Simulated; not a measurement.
**From formation energies to a reaction energy: Sn2Bi2Te**

These are results of DFT PBE, scalar-relativistic, plane waves, PAW, not measurements. All cells share a 420 eV cutoff and Γ-centred k meshes spaced at most about 0.3 Å⁻¹ (about 0.25 or finer for metals, 2π included). No spin polarisation.

Formation energies are uncorrected and refer to the elements' standard structures at the same level. The references include grey tin.

Temperature and zero-point effects are left out. Spin–orbit coupling, which can matter for Bi and Te, is left out. The reference form of Te is held partly by dispersion forces, which this level lacks.

A trial structure of Sn2Bi2Te (reached from: random cell; relaxed: space group P6/mmm (No. 191), a = 5.484 Å, c = 8.889 Å) has a formation energy of 0.291 eV/atom. At its composition the lowest mixture among the elements and 14 reference phases computed alike (others may be missing) consists of these:

```csv
phase,source,ΔE_f (eV/atom)
Sn (solid),element,0.000
Bi (solid),element,-0.002
SnTe (Fm-3m),Materials Project,-0.288
```

The lowest database cell of Bi (-0.002) lies slightly below the reference, hence the non-zero entry.

Problem. Write the balanced decomposition and find its energy per atom, per formula unit and per mole of formula units.

Solution. Balancing Sn, Bi and Te gives Sn2Bi2Te → Sn + 2 Bi + SnTe. The left side holds 5 atoms, and the products take 1/5 (Sn), 2/5 (Bi) and 2/5 (SnTe) of them. The mixture therefore lies at 1/5 × (0.000) + 2/5 × (-0.002) + 2/5 × (-0.288) = -0.116 eV/atom. The reaction energy is -0.116 − (0.291) = -0.407 eV/atom. Times 5 atoms that is -2.035 eV per Sn2Bi2Te, and times 96.485 it is -196 kJ per mole of Sn2Bi2Te. Decomposition is downhill, so the trial structure is unstable against this mixture.
